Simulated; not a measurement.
## The Rb–Yb–Al system

All numbers below come from DFT PBE, scalar-relativistic, plane waves, PAW. All cells share a 420 eV cutoff and Γ-centred k meshes spaced at most about 0.3 Å⁻¹ (about 0.25 or finer for metals, 2π included). No spin polarisation.

Formation energies are uncorrected and refer to the elements' standard structures at the same level.

All energies are static (0 K, no zero-point motion). The k mesh leaves some 4 meV/atom of noise in the energy of each metallic cell. The 4f shell of Yb is treated without a Hubbard U.

Database cells and invented structures were relaxed alike (other known phases may be missing); the table has the lowest at each composition. Materials Project cells can be hypothetical. The lowest database cell of Rb (-0.002) lies slightly below the reference, and the hull starts from that value.

```csv
phase,lowest structure,reached from,V (Å³/atom),ΔE_f (eV/atom),above hull (eV/atom),gap on mesh (eV)
Rb5Yb,P-62m (No. 189),Hf5Sc type (P-62m),80.1,0.144,0.146,0.00
Rb3Al,I4/mmm (No. 139),TiAl3 (D0_22) type (I4/mmm),55.2,0.354,0.355,0.00
Rb2Al,P4_2/mnm (No. 136),rutile type (P4_2/mnm),60.2,0.472,0.473,0.00
RbAl,P6_3/mmc (No. 194),random cell,44.6,0.267,0.268,0.00
RbAl2,P6/mmm (No. 191),CeCd2 type (P6/mmm),35.4,0.264,0.265,0.00
YbAl2,Fd-3m (No. 227),a Materials Project cell,20.4,-0.418,0.000,0.00
RbAl3,R32 (No. 155),random cell with space group R32,29.0,0.394,0.395,0.00
YbAl3,Pm-3m (No. 221),a Materials Project cell,18.9,-0.336,0.000,0.00
RbAl6,P4/mmm (No. 123),random cell,21.2,0.273,0.273,0.00
RbYb4Al,R-3m (No. 166),random cell,38.7,0.294,0.399,0.00
```

On the hull of the phases computed: YbAl2, YbAl3. The deepest is YbAl2 at -0.418 eV/atom.

Rb5Yb in this cell would release 146 meV/atom by parting into 83.3 % Rb + 16.7 % Yb (shares of atoms). RbAl2 in this cell would release 265 meV/atom by parting into 33.3 % Rb + 66.7 % Al (shares of atoms). RbAl in this cell would release 268 meV/atom by parting into 50.0 % Rb + 50.0 % Al (shares of atoms). Some candidate types were left out of the draw beforehand, so a known form may be missing.
